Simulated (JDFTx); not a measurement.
YSe(100) slab cut from bulk YSe (space group Fm-3m, indices of the conventional cell, lattice of the Materials Project entry mp-2637, not re-optimised): 8 atoms in 4 planes, a 1x1 cell of 16.57 Å² (|a| = 4.071, |b| = 4.071 Å), 8.6 Å between the outermost planes, Se/Y outermost, slab composition Y4Se4, cell height 24.6 Å, 6×6×1 k mesh, Fermi smearing 0.01 Ha, no spin polarisation. Whether this polymorph is the ambient one wasn't checked.

All numbers are PBE, GBRV ultrasoft potentials, plane waves to 20/100 Ha results from a modified build of JDFTx, not measurements. Vacuum. The outer atoms relax from bulk positions, keeping the cell's symmetry; the lattice is not PBE's own optimum in this code, and that strain can shift the moves by a few hundredths of an ångström. Input:

```
lattice \
  7.6924157279 0.0000000000 0.0000000000 \
  0.0000000000 7.6924157279 0.0000000000 \
  0.0000000000 0.0000000000 46.4872626658
coords-type Lattice
ion Se 0.5000000000 0.5000000000 -0.1755112800 1
ion Se 0.0000000000 0.0000000000 -0.0585037600 0
ion Se 0.5000000000 0.5000000000 0.0585037600 0
ion Se 0.0000000000 0.0000000000 0.1755112800 1
ion Y 0.0000000000 0.0000000000 -0.1755112800 1
ion Y 0.5000000000 0.5000000000 -0.0585037600 0
ion Y 0.0000000000 0.0000000000 0.0585037600 0
ion Y 0.5000000000 0.5000000000 0.1755112800 1
ion-species pseudo/se_pbe_v1.upf
ion-species pseudo/y_pbe_v1.4.upf
elec-cutoff 20 100
elec-ex-corr gga-PBE
coulomb-interaction Slab 001
coulomb-truncation-embed 0 0 0
kpoint-folding 6 6 1
elec-smearing Fermi 0.01
lcao-params 10
elec-n-bands 48
electronic-scf nIterations 100 energyDiffThreshold 1e-07
ionic-minimize nIterations 10 energyDiffThreshold 1e-5 knormThreshold 4e-4
dump-name vac.$VAR
dump End State Ecomponents EigStats BandEigs Forces ElecDensity IonicPositions Fillings Kpoints Dtot
```

**Question.** How far do the free atoms of the upper face move along the normal, and how much energy is released?

**Answer.** Se (atom 4) 0.19 Å, Y (atom 8) -0.16 Å (positive: outward). The free energy falls by 0.297 eV per cell, 143 mJ/m².
